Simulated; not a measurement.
A geometry of AlFe away from equilibrium: step 13 of the relaxation of a generated trial cell of AlFe in the AFLOW prototype AB_oP8_62_c_c (B29, as in SnS). Method: PBEsol (plane waves to 420 eV, PAW, scalar-relativistic). Γ-centred k-mesh 4×10×10 on the run's cell (coarser than for final values), Fermi–Dirac smearing 0.05 eV.

```yaml
crystal:
  lattice:
    - [9.02153, 0.00000, 0.00000]
    - [0.00000, 3.88497, 0.00000]
    - [0.00000, 0.00000, 2.70600]
  atoms:
    - { symbol: Al, position: [0.59133, 0.25000, 0.50005] }
    - { symbol: Al, position: [0.09133, 0.25000, 0.99995] }
    - { symbol: Al, position: [0.40867, 0.75000, 0.49995] }
    - { symbol: Al, position: [0.90867, 0.75000, 0.00005] }
    - { symbol: Fe, position: [0.35204, 0.25000, 0.99999] }
    - { symbol: Fe, position: [0.85204, 0.25000, 0.50001] }
    - { symbol: Fe, position: [0.64796, 0.75000, 0.00001] }
    - { symbol: Fe, position: [0.14796, 0.75000, 0.49999] }
```
Spin-polarised start, with parallel moments on Fe.

### Question
Which atoms carry the largest force, and which way does it point?

### Answer
No atom: all forces are below 0.005 eV/Å; only the cell is out of equilibrium.

### Question
What is the pressure?

### Answer
+6.0 GPa, compression positive.

### Question
How far above the relaxed end point is this geometry?

### Answer
0.04 eV/atom; the path ends in Cmcm (No. 63).

Spin state reached: ferromagnetic (net 0.77 μB/atom), from parallel starting moments; other spin orders were not run from this start.

The run could not lose the symmetry of its start: the end is stationary, and may be a saddle point rather than a minimum.

The end of the path is a generated cell of AlFe: the first start was made by placing the elements on the sites of a structure type, and the end was not matched to a known phase here, so it may be hypothetical. Known forms of AlFe include space group No. 221.
